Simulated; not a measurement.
Relaxed-ion elastic tensor of RuC in space group P-6m2 (No. 187; Ru on 1a, C on 1f) in GPa (Voigt order), DFT-PBEsol with PAW potentials; density 9.74 g/cm³, 9.63 Å³ per atom.

```
     1    2    3    4    5     6
-  ---  ---  ---  ---  ---  ----
1  464  349  238  0.0  0.0   0.0
2  349  464  238  0.0  0.0   0.0
3  238  238  823  0.0  0.0   0.0
4  0.0  0.0  0.0  111  0.0   0.0
5  0.0  0.0  0.0  0.0  111   0.0
6  0.0  0.0  0.0  0.0  0.0  57.4
```

Question: Is the crystal mechanically stable?

Answer: Yes: the smallest eigenvalue of C is 57.4 GPa.

Question: Work out the Voigt, Reuss and Hill averages.

Answer: K_V = 378, K_R = 369, K_H = 373; G_V = 118, G_R = 87.8, G_H = 103 GPa.

Question: Give Young's modulus, Poisson's ratio, Pugh's ratio and the universal anisotropy index.

Answer: E = 9KG/(3K + G) = 282 GPa; ν = 0.37; K/G = 3.64 (ductile by the Pugh limit of 1.75); A_U = 5G_V/G_R + K_V/K_R − 6 = 1.72.

Question: Estimate the sound speeds and the Debye temperature.

Answer: v_l = √((K + 4G/3)/ρ) = 7240 m/s, v_t = √(G/ρ) = 3250 m/s, mean 3660 m/s; Θ = (h/k)(3n/4πV)^(1/3) v_m = 512 K.

Question: Solve the Christoffel equation for the three sound speeds along x, y, z.

Answer: Eigenvalues of C_ijkl n_j n_l equal ρv². In km/s, slowest first: x 2.43, 3.38, 6.90; y 2.43, 3.38, 6.90; z 3.38, 3.38, 9.19.

Question: How much does each axis shrink under pressure?

Answer: Linear compressibilities β_i = Σ_j S_ij (j = 1 to 3): x 1.1, y 1.1, z 0.61 per TPa.

The cell is a constructed one: a structure type filled with these elements; neither database checked (COD, Materials Project) lists it. Its standing as an ambient phase is unchecked. Symmetry was held in the PBEsol relaxation; of distortions, only those at the zone centre were tested. No spin polarisation was allowed. As this level gives no gap, shear constants depend on the k-mesh and smearing (Fermi–Dirac, 0.1 eV here). On the denser mesh and wider smearing of the elastic run this cell carries a stress of 0.8 GPa.

Potentials: the earlier of the program's two PAW sets. The files were generated under PBE; for other functionals the program regenerates the frozen cores, and for LDA and PBEsol the local potential too.
